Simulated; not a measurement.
**AcBi, relaxed from a wurtzite start to space group P6_3/mmc (read at 0.02 Å)**

Level of theory: DFT, PBE, scalar-relativistic, no spin polarisation; plane waves to 600 eV with PAW datasets, 5×5×2 k-mesh, Gaussian smearing of 0.05 eV. The datasets are the program's generated set soft_2.

```cif
data_structure
_symmetry_space_group_name_H-M 'P 1'
_symmetry_Int_Tables_number 1
_cell_length_a 5.8532
_cell_length_b 5.8532
_cell_length_c 13.6985
_cell_angle_alpha 90.000
_cell_angle_beta 90.000
_cell_angle_gamma 120.000
_cell_volume 406.43
loop_
_atom_site_label
_atom_site_type_symbol
_atom_site_fract_x
_atom_site_fract_y
_atom_site_fract_z
_atom_site_occupancy
Ac1 Ac 0.66667 0.33333 0.03122 1
Ac2 Ac 0.33333 0.66667 0.28122 1
Bi1 Bi 0.66667 0.33333 0.28138 1
Bi2 Bi 0.33333 0.66667 0.03138 1
Ac3 Ac 0.66667 0.33333 0.53122 1
Ac4 Ac 0.33333 0.66667 0.78122 1
Bi3 Bi 0.66667 0.33333 0.78138 1
Bi4 Bi 0.33333 0.66667 0.53138 1
```

The start was a prototype's sites filled with these elements, not a measured cell.

The cell above (space group P6_3/mmc at a tolerance of 0.05 Å) comes from a relaxation within its symmetry on a finer mesh. All atoms were then moved at random (spread 0.05 Å) and the cell was relaxed without symmetry at fixed volume.

Q: Does the structure survive?

A: It returns: the energy ends within 0.1 meV/atom of the undisturbed cell and space group P6_3/mmc is found again (tolerance 0.05 Å). The test covers only distortions that fit this cell.

(step (a selection, trial steps included), E − E(end) (meV/atom)): (1, 11.7), (2, 3.2), (3, 0.0), (4, 0.0), (5, 0.0)

These numbers lack spin–orbit coupling. Spin–orbit coupling shifts the heavy anion's p levels by more than this gap and may close it. The k-mesh is coarse, so small energy differences aren't converged.

Wall time of the runs with 8 atoms in the input, where recorded: PBE single point, 40 s; PBE fixed-volume relaxation, 9.8 min. They ran on 2 threads (processor not recorded). This isn't a like-for-like benchmark. The program was a development build.
